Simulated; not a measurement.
MoAs$_{4}$Ge$_{2}$:
```yaml
crystal:
  lattice:
    - [3.68825, 0.00000, 0.00000]
    - [-1.84413, 3.19412, 0.00000]
    - [0.00000, 0.00000, 47.00000]
  atoms:
    - { symbol: As, position: [0.33333, 0.66667, 0.39172] }
    - { symbol: Ge, position: [0.66667, 0.33333, 0.41677] }
    - { symbol: As, position: [0.66667, 0.33333, 0.46881] }
    - { symbol: Mo, position: [0.00000, 0.00000, 0.50000] }
    - { symbol: As, position: [0.66667, 0.33333, 0.53119] }
    - { symbol: Ge, position: [0.66667, 0.33333, 0.58323] }
    - { symbol: As, position: [0.33333, 0.66667, 0.60828] }
```
The layer is periodic in x and y and isolated along z.

Relaxed with PBE. Special points in fractions of this cell's reciprocal vectors: Γ (0.000, 0.000, 0.000); M (0.500, 0.000, 0.000); K (0.333, 0.333, 0.000).

Problem. List the band energies nearest the valence-band maximum at these points for PBE in a plane-wave PAW code.

Solution. In eV from the valence-band maximum; about four levels below and three above (degenerate sets whole), none deeper than 8.9 eV; points with the same levels are listed once.

| k | below | above |
|---|---|---|
| Γ | -0.26 -0.26 -0.24 -0.24 -0.02 | 1.92 1.95 2.81 2.81 |
| M | -1.90 -1.14 -0.76 -0.73 | 1.04 1.23 1.26 |
| K | -1.69 -1.61 -1.59 -0.08 | 0.46 0.72 1.62 |

Space group P-6m2 (MA2Z4 (prismatic core, outer Z over the empty site)-type). The layer was typed in or built on a layer type; whether it exists free-standing was not checked. The PBE relaxation kept the symmetry of its start; its stability against distortions is not shown here. No spin polarisation was allowed. Spin–orbit coupling is left out wherever it is not named.

Potentials: the later of the program's two PAW sets.
